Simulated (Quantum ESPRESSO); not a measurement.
```yaml
crystal:
  lattice:
    - [0.00000, 5.25284, 3.44148]
    - [5.23979, 0.00000, 3.44148]
    - [5.23979, 5.25284, 0.00000]
  atoms:
    - { symbol: K, position: [0.75166, 0.75166, 0.24834] }
    - { symbol: K, position: [0.00166, 0.00166, 0.49834] }
    - { symbol: H, position: [0.84217, 0.39871, 0.72969] }
    - { symbol: H, position: [0.39871, 0.84217, 0.02943] }
    - { symbol: H, position: [0.22057, 0.52031, 0.85129] }
    - { symbol: H, position: [0.52031, 0.22057, 0.40783] }
    - { symbol: P, position: [0.23449, 0.23449, 0.76551] }
    - { symbol: P, position: [0.48449, 0.48449, 0.01551] }
    - { symbol: O, position: [0.21715, 0.51829, 0.04963] }
    - { symbol: O, position: [0.51829, 0.21715, 0.21493] }
    - { symbol: O, position: [0.03507, 0.20037, 0.73171] }
    - { symbol: O, position: [0.20037, 0.03507, 0.03285] }
    - { symbol: O, position: [0.54090, 0.70354, 0.02664] }
    - { symbol: O, position: [0.70354, 0.54090, 0.72892] }
    - { symbol: O, position: [0.52108, 0.22336, 0.54646] }
    - { symbol: O, position: [0.22336, 0.52108, 0.70910] }
```
The cell comes from the Materials Project (a computed structure). It is KP(HO2)2 in Fdd2; whether this form has been observed was not checked. Stability against distortions was not tested. Forces on the atoms reach 0.89 eV/Å at this level.

A lattice sum over point charges, one formal value an element (K +1, P +5, H +1, O -2), with no Sternheimer factor, costs far less than a self-consistent run. Taken along the main axis of each site's self-consistent tensor, it gives:

```json
[
 {"site": "K (atoms 1, 2)", "V along that axis, point charges (a.u.)": "0.012"},
 {"site": "H (atoms 3, 4, 5, 6)", "V along that axis, point charges (a.u.)": "-0.609"},
 {"site": "P (atoms 7, 8)", "V along that axis, point charges (a.u.)": "-0.046"},
 {"site": "O1 (atoms 9, 10, 11, 12)", "V along that axis, point charges (a.u.)": "0.364"},
 {"site": "O2 (atoms 13, 14, 15, 16)", "V along that axis, point charges (a.u.)": "0.311"}
]
```

### Question
How do the values of the PAW reconstruction of the field gradient on a scalar-relativistic PBE ground state (a modified build of Quantum ESPRESSO, JTH datasets) compare?

### Answer
| site | Vzz, PAW (a.u.) | PAW over point charges |
|---|---|---|
| K | -0.113 | -9.6 |
| H | 0.181 | -0.3 |
| P | -0.408 | 8.8 |
| O1 | 0.801 | 2.2 |
| O2 | 1.050 | 3.4 |
Along that axis the sign differs on K, H.  Cores are frozen. Against all-electron runs on small test molecules, this scheme's |Vzz| missed by +10 % on K, −3 to +1 % on H, −2 to +6 % on O. P had no test against all-electron runs.
